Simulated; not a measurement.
## How fast do states decay in the gap?

Candidates compared on computed values. The current through a thin insulator falls as exp(−2kd), with k the slowest decay constant of states in the gap.

The yardstick is MgO. The Fermi level is put at mid-gap. Of the planes computed for each crystal, the one with the slowest decay is listed. Wanted: the thickness for 4 decades of attenuation, and how many decades a 1.5 nm film gains over the reference.

Data:

Levels of theory: plane, in the cell as filed, gap, decay constant k, slowest state: r²SCAN, complex band structure, on cells taken as filed or relaxed beforehand.

Model: decades per nm = 2k × 10 Å/ln 10 = 8.686 k; thickness = 4/(decades per nm); extra decades of a 1.5 nm film = 1.5 × (row − reference).

```csv
crystal,"plane, in the cell as filed",gap on the mesh (eV),k at mid-gap (1/Å),planes computed,slowest state,decades per nm,thickness (nm),decades beyond the reference
"HfO2 (Pbca, oP24)",(010),4.87,0.386,1,at Γ,3.353,1.19,0.3
monoclinic ZrO2,(100),4.14,0.372,3,at Γ,3.231,1.24,0.1
TiO2 (Pbca),(010),2.66,0.449,1,off Γ,3.900,1.03,1.1
"MgO (rock salt), reference",(111),5.76,0.362,3,at Γ,3.144,1.27,0.0
```

Not checked to be the ambient phase: HfO2 (Pbca, oP24). Cells under pressure at the level used (negative: too large): HfO2 (Pbca, oP24) 4 GPa. Spin–orbit coupling is left out unless named; it moves the gap of monoclinic ZrO2 by under 0.05 eV; no shift is given for HfO2 (Pbca, oP24).

Worked example:

Arithmetic for HfO2 (Pbca, oP24):

decades per nm: 8.686 × 0.386 = 3.353; thickness: 4/3.353 = 1.19 nm; decades beyond the reference: 1.5 × (3.353 − 3.144) = 0.3.

Arithmetic for MgO:

1. decades per nm: 8.686 × 0.362 = 3.144
2. thickness: 4/3.144 = 1.27 nm

Result:

Ranking by decades per nm, highest first: TiO2 (3.900 ± 0.23), HfO2 (Pbca, oP24) (3.353 ± 0.20) ≈ monoclinic ZrO2 (3.231 ± 0.19) ≈ MgO (3.144 ± 0.19). The ± follows from allowances picked for this note (decay constant k 6 %), carried to first order and added in quadrature; ≈ joins neighbours closer than their two ± added in quadrature. On this figure 1 of 3 candidates do clearly better than the reference.

Caveats:

The gaps are the functional's own, as a rule smaller than measured ones, and k shrinks with them; planes not computed could decay more slowly; interface matching and symmetry filtering by the electrodes are not included. Where several phases of a formula are at hand, those over 0.1 eV/atom above the lowest were not drawn (by r²SCAN where it compared them, else by the largest value; a layered or molecular lowest phase counts only with a dispersion term); other phases could lie lower still. Crystals of Pb, Bi, Tl or Hg, those whose gap spin–orbit coupling moves by over 0.3 eV, and those of Te, I or Sb with no such test at hand were not drawn. Each row is the phase named, which need not be the stable one under ambient conditions. The rows are a sample and no shortlist: familiar crystals first, some related and some not, whatever their agreement with measurement; tables with many equal figures were not kept. Limits of the draw: gap over 1 eV, no layered crystals, primitive or conventional cells alone; no unfamiliar magnets, and cubic perovskites only if shown or known to be stable. As a rule kept out of such tables: 4f compounds, open-shell compounds run without a Hubbard term, cells found unstable in the tests at hand, cells close to a higher symmetry, and runs set to a pressure or over 12 % in volume from the crystal's fullest run.
